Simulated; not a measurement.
**CuPt-type PaTe**

Method: LDA, scalar-relativistic; collinear spin; PAW, 420 eV, Γ-centred 10×10×10 mesh, 0.05 eV Gaussian smearing; PAW files: the program's generated set soft_2.

```
Pa Te
1.0
     1.96628    1.13523    4.00156
    -1.96628    1.13523    4.00156
     0.00000   -2.27047    4.00156
Pa Te
1 1
Cartesian
  0.0000 0.0000 6.0023
  0.0000 0.0000 0.0000
```

This is a trial structure: such lanthanide and actinide compounds mostly take the rock-salt structure.

Magnetic state: non-magnetic, site spin moments none.

The cell is relaxed to zero pressure at this level.

Path: Γ–T–H2 | H0–L–Γ–S0 | S2–F–Γ, with Γ = (0.000, 0.000, 0.000), T = (0.500, 0.500, 0.500), H2 = (0.780, 0.220, 0.500), H0 = (0.500, -0.220, 0.220), L = (0.500, 0.000, 0.000), S0 = (0.360, -0.360, 0.000), S2 = (0.640, 0.000, 0.360), F = (0.500, 0.000, 0.500) in reciprocal vectors of the calculation's cell.

Problem. Is it a metal or an insulator, and if it has a gap, where are the band edges on this path?

Solution. A metal: bands cross the Fermi level.

Bands as a text map, energy in eV from the Fermi level (dashes), each leg drawn with the same width, + spin up, o spin down, # both:
```
  2.86 | #         # #      #     #  ## #   # #####        ##  
  2.57 |##        # #      #         #### ####    ##      # ###
  2.29 |#        #       ##       ##  ######        ##   # # ##
  2.00 |##    ##### #####          ###### #          #####  ###
  1.71 |  ####     ########         #        ##       ### ##   
  1.43 |   #########       #             #  #  ##############  
  1.14 |#########           #      ###### ##        ##    #####
  0.86 |##       ##############################################
  0.57 |  ################    ########   ##################### 
  0.29 |  ########################### # #####    ############# 
  0.00 |####-----#--------####---#---####----#####-------##--##
 -0.29 |        ####    ###  #### #   # #    ##            # # 
 -0.57 |     ###    ####         # ###   # ##               #  
 -0.86 |    #                     ##      ##   ##              
 -1.14 |   #                              #      #             
 -1.43 |  #                         #             #         #  
 -1.71 | #                           #   #         #       # # 
 -2.00 |#                             ###           #     #   #
 -2.29 |#                             ###            ##  #    #
 -2.57 | ##                          ## ##             ####### 
 -2.86 |   #                              #           ##       
 -3.14 |#   #                       #####  #        ##  ## ## #
 -3.43 | #   ###########           # #   #  #     ###     #  # 
 -3.71 |         ##     #         # #    #   ##### #           
 -4.00 |  #        ##### #   #####  #               ####       
 -4.29 |                #####             #      ###    #   #  
 -4.57 |                           #          ####             
 -4.86 |   #        ##     #      ##       # # ##        # #   
        Γ      T      HH       L       Γ       SS      F      Γ
```

With 29 valence electrons in the calculation's cell and no magnetic order, the bands, two electrons each, can't all be full or empty: band theory demands a metal. (Only strong correlation, outside this picture, could make a Mott insulator of it.)

It took about 60 core-seconds on a shared host.

Spin–orbit coupling, which matters for such heavy elements, is left out. The run wasn't fully tested for a lower electronic state. The starting moments died out; a magnetic state reached from other starts isn't excluded.
